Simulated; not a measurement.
**Convergence notes, G0W0 on GaBAs₂ (ordering on zincblende)**

GaBAs₂, ordered on the zincblende lattice (R3m) with 4 atoms a cell, relaxed with r2SCAN; one-shot G0W0 without spin-orbit coupling. Values at 0 K without nuclear motion; spin polarisation is off, and the phase may be a hypothetical one.

```
B Ga As
1.0
     1.84754    1.06668    6.12991
    -1.84754    1.06668    6.12991
     0.00000   -2.13336    6.12991
B Ga As
1 1 2
Cartesian
  1.8475 1.0667 6.0952
  0.0000 0.0000 9.1820
  0.0000 0.0000 6.7468
  0.0000 0.0000 16.2879
```

Gaps are read over the mesh points alone. G0W0 here is at a finite number of bands, screening cutoff and k mesh, not at the basis limit.
```json
{"start": "PBE", "potentials": "PAW", "frequency model": "contour deformation", "mesh": "4×4×4", "empty bands": "117", "screening cutoff (eV)": "80", "Kohn-Sham gap (eV)": "0.34", "G0W0 gap (eV)": "0.88", "rough cost": "2.7 core-minutes"}
{"start": "HSE06", "potentials": "PAW", "frequency model": "contour deformation", "mesh": "4×4×4", "empty bands": "272", "screening cutoff (eV)": "140", "Kohn-Sham gap (eV)": "1.13", "G0W0 gap (eV)": "1.31", "rough cost": "16 core-minutes"}
{"start": "LDA", "potentials": "PAW", "frequency model": "contour deformation", "mesh": "4×4×4", "empty bands": "272", "screening cutoff (eV)": "140", "Kohn-Sham gap (eV)": "0.33", "G0W0 gap (eV)": "0.84", "rough cost": "12 core-minutes"}
{"start": "r2SCAN", "potentials": "PAW", "frequency model": "contour deformation", "mesh": "4×4×4", "empty bands": "272", "screening cutoff (eV)": "140", "Kohn-Sham gap (eV)": "0.61", "G0W0 gap (eV)": "1.10", "rough cost": "13 core-minutes"}
{"start": "PBE", "potentials": "PAW", "frequency model": "Godby-Needs pole", "mesh": "4×4×4", "empty bands": "272", "screening cutoff (eV)": "140", "Kohn-Sham gap (eV)": "0.34", "G0W0 gap (eV)": "0.98", "rough cost": "9 core-minutes"}
{"start": "PBE", "potentials": "PAW", "frequency model": "contour deformation", "mesh": "6×6×6", "empty bands": "117", "screening cutoff (eV)": "80", "Kohn-Sham gap (eV)": "0.35", "G0W0 gap (eV)": "0.94", "rough cost": "23 core-minutes"}
```

Over the mesh points the PBE gap of 0.34 eV becomes a quasiparticle gap of 0.88 eV (Γ to F), a change of +0.54 eV. Renormalisation factors Z lie between 0.71 and 0.74.

A 6×6×6 mesh in place of 4×4×4 changes the opening over PBE by +0.05 eV (the gap on the mesh by +0.06 eV). On these meshes the dielectric constant comes out too large, which adds an error that these runs don't bound. r2SCAN runs take a wave cutoff of 500 eV.

With a shallow d shell on the cation, G0W0 converges slowly in bands and cutoff, so these values are in doubt.

Hardware for the timed runs behind this: 2 threads of Arm Neoverse V1. The hosts were shared with other jobs. The program was a development build.
